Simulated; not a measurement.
ThSb2: reading a single point

```xyz
6
Lattice="4.3288 0.0000 0.0000 0.0000 4.3288 0.0000 0.0000 0.0000 9.1211" Properties=species:S:1:pos:R:3 pbc="T T T"
Sb    0.0000    0.0000    0.0000
Sb    2.1644    2.1644    0.0000
Th    0.0000    2.1644    2.5083
Th    2.1644    0.0000    6.6128
Sb    0.0000    2.1644    5.8101
Sb    2.1644    0.0000    3.3110
```

Single point with r2SCAN, no spin polarisation. Cutoff 500 eV, PAW datasets, 6×6×3 Γ-centred k mesh, methfessel-paxton filling (width 0.0388 eV).

Charges: Bader charges in e: Th +1.73, Sb -1.20 to -0.54. In the mean Th gives up most and Sb takes most.
Stress: The pressure is 4.2 GPa (compression positive), so with the atoms held at these fractions the cell would first expand. The principal stresses 3.0, 4.8, 4.8 GPa differ, so its shape would change too.
Formation energy: -0.89 eV an atom against the elements' usual phases (free molecules for gases, crystals otherwise, with no correction for O₂ or N₂), so it is bound against them; other compounds may still compete. Relaxing would lower it.
Forces: The largest is on Sb5 (and as large on other atoms): 0.28 eV/Å, components (0.00, 0.00, -0.28). It makes 105° with the line to a nearest neighbour, Th4 at 3.16 Å.
At the Fermi level: It is a metal, with about 2.2 states/eV a cell as the mean within 0.25 eV of the Fermi level, mostly Sb p (57 %), Th f (20 %) and Th d (15 %).

Origin: a database entry at a rescaled volume.

The run behind this (6 atoms in its input) took 77 s on one thread (processor not recorded). The program was a development build.
